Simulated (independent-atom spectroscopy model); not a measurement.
Line intensities are computed for a thin foil, without absorption or detector efficiency. Only a fixed set of main lines is modelled (Kα, Kβ; from Sc Lℓ, Lη, Lα, Lβ1-4,6,15, Lγ1-3; from Gd Mα and Mβ, which are rough), and Siegbahn partners within 80 eV are merged at their weighted mean. Lines under 0.5 % are left out. Conditions: 200 keV beam, spectrum up to 10 keV.

**Question.** Every element of the compound shows at least one peak. Which elements are present, and in what ratio?

```tsv
energy (keV)	relative intensity
1.239	19.4
1.272	7.5
2.503	3.7
2.660	1.1
2.838	100.0
2.990	37.1
3.062	8.6
3.087	0.69
3.172	8.1
3.329	3.1
3.553	1.5
5.546	1.3
6.269	30.5
6.940	2.6
6.977	13.5
7.097	3.7
7.367	5.1
8.105	2.4
8.413	1.5
```

In this model the signal per atom, relative to the largest, is 0.915 for the peak at 6.269, 1.00 for the peak at 2.838.

**Answer.** TbPd₃. Assignments: 1.239 Tb Mα1,2, 1.272 Tb Mβ, 2.503 Pd Lℓ, 2.660 Pd Lη, 2.838 Pd Lα1,2, 2.990 Pd Lβ1, 3.062 Pd Lβ3,4, 3.087 Pd Lβ6, 3.172 Pd Lβ2,15, 3.329 Pd Lγ1, 3.553 Pd Lγ2,3, 5.546 Tb Lℓ, 6.269 Tb Lα1,2, 6.940 Tb Lβ4, 6.977 Tb Lβ1, 7.097 Tb Lβ3, 7.367 Tb Lβ2,15, 8.105 Tb Lγ1, 8.413 Tb Lγ2,3. Intensity over signal per atom gives Tb 30.5/0.915 ≈ 33, Pd 100.0/1.00 ≈ 100, in the ratio 1 : 3.
